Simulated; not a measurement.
Au:
```xyz
2
Lattice="4.4748 0.0000 0.0000 -2.2374 3.8753 0.0000 0.0000 0.0000 26.0000" Properties=species:S:1:pos:R:3 pbc="T T F"
Au     0.0000     2.5836    13.0000
Au     2.2374     1.2918    13.0000
```
The layer is periodic in x and y and isolated along z.

Relaxed with PBE.

Question: All from PBE in a plane-wave PAW code, unless another level is named. Give the electronic character.

Answer: metallic.

Question: And the work function?

Answer: 5.84 eV.

Space group P6/mmm (flat honeycomb). The layer was typed in or built on a layer type; whether it exists free-standing was not checked. It is flat by the symmetry kept. Symmetry was held in the PBE relaxation; whether a distortion lowers the energy is not shown. Spin–orbit coupling is left out wherever it is not named.

Potentials: the later of the program's two PAW sets.
